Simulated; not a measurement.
Ga₂S₃ in space group Imm2 (No. 44; Ga on 4d, S on 4d, S on 2a) at seven volumes, plane-wave PAW PBEsol, shape and atoms relaxed at each. One row is withheld.

```json
[
 {"V (Å³/atom)": "19.372", "P (GPa)": "4.27", "gap on the k-mesh (eV)": "1.53"},
 {"V (Å³/atom)": "20.010", "P (GPa)": "2.52", "gap on the k-mesh (eV)": "1.47"},
 {"V (Å³/atom)": "20.649", "P (GPa)": "1.11", "gap on the k-mesh (eV)": "1.42"},
 {"V (Å³/atom)": "21.288", "P (GPa)": "0.00", "gap on the k-mesh (eV)": "1.37"},
 {"V (Å³/atom)": "21.926", "P (GPa)": "-0.88", "gap on the k-mesh (eV)": "1.33"},
 {"V (Å³/atom)": "22.565", "P (GPa)": "-1.61", "gap on the k-mesh (eV)": "1.29"},
 {"V (Å³/atom)": "23.204", "P (GPa)": "?", "gap on the k-mesh (eV)": "?"}
]
```

Question: Fit the shown pressures and predict the withheld one.

Answer: Third-order Birch–Murnaghan: P = (3/2)B₀(x^(7/2) − x^(5/2))[1 + (3/4)(B′ − 4)(x − 1)] with x = (V₀/V)^(2/3). Least squares on the six rows gives V₀ = 21.286 Å³/atom, B₀ = 33.31 GPa, B′ = 6.59. At V = 23.204, x = 0.9441 and P = -2.16 GPa. The run itself gave -2.18 GPa.

Question: Do the same for the gap.

Answer: A parabola in y = ln(V/V₀) gives E_g = 1.37 + (-1.5)y + (2)y² eV; at y = 0.0863 that is 1.26 eV. The run gave 1.26 eV.

The workflow started from a Materials Project entry (that database holds measured and hypothetical structures alike); the Crystallography Open Database copy checked does not list it. COD files the formula under space group No. 9. Whether it is the stable phase at ambient conditions was not checked. The PBEsol relaxation kept the symmetry of its start; whether a distortion lowers the energy is not shown. Scalar-relativistic: spin–orbit coupling is off unless named, which matters more the heavier the elements.

Potentials: the later of the program's two PAW sets.
